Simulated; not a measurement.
Total density of states per atom from r²SCAN (plane waves, PAW), in 0.25 eV bins, energy from the Fermi level:

| E (eV) | states/eV/atom |
|---|---|
| -7.85 | 0.00 |
| -7.60 | 0.00 |
| -7.35 | 0.01 |
| -7.10 | 0.14 |
| -6.85 | 0.34 |
| -6.60 | 0.30 |
| -6.35 | 0.32 |
| -6.10 | 0.29 |
| -5.85 | 0.39 |
| -5.60 | 0.31 |
| -5.35 | 0.36 |
| -5.10 | 0.41 |
| -4.85 | 0.40 |
| -4.60 | 0.73 |
| -4.35 | 0.80 |
| -4.10 | 0.89 |
| -3.85 | 0.99 |
| -3.60 | 1.20 |
| -3.35 | 1.13 |
| -3.10 | 1.73 |
| -2.85 | 1.71 |
| -2.60 | 1.33 |
| -2.35 | 1.37 |
| -2.10 | 1.62 |
| -1.85 | 1.94 |
| -1.60 | 2.35 |
| -1.35 | 2.82 |
| -1.10 | 1.57 |
| -0.85 | 1.01 |
| -0.60 | 0.50 |
| -0.35 | 0.48 |
| -0.10 | 0.62 |
| 0.15 | 0.47 |
| 0.40 | 0.37 |
| 0.65 | 0.33 |
| 0.90 | 0.30 |
| 1.15 | 0.35 |
| 1.40 | 0.39 |
| 1.65 | 0.31 |
| 1.90 | 0.27 |
| 2.15 | 0.27 |
| 2.40 | 0.36 |
| 2.65 | 0.34 |
| 2.90 | 0.29 |
| 3.15 | 0.29 |
| 3.40 | 0.32 |
| 3.65 | 0.33 |
| 3.90 | 0.31 |
| 4.15 | 0.28 |
| 4.40 | 0.26 |
| 4.65 | 0.29 |

Q: Which compound is it?
(A) FeGe, nearly CsCl type
(B) Ni5Ge3, C2/c (Pearson symbol mS32)
(C) EuGe2Ru2, I4/mmm (Eu on 2a, Ge on 4e, Ru on 4d)
(D) Ga3Ni2, La2O3 or Ni2Al3 type

A: B, Ni5Ge3, C2/c (Pearson symbol mS32). Within 0.5 eV of the Fermi level: Ni 3d 70 %, Ge 4p 22 %. Projections are on Löwdin-orthogonalised atomic valence shells; empty p or d shells of many metals are not among them.

The first step of the workflow began from a Materials Project structure, measured or hypothetical; the Crystallography Open Database copy checked does not list it. Its standing as an ambient phase is unchecked. The cell was relaxed with r²SCAN under the symmetry of its start; its stability against distortions is not shown here. No spin polarisation was allowed. Scalar-relativistic: spin–orbit coupling is off unless named, which matters more the heavier the elements.

Potentials: the later of the program's two PAW sets.
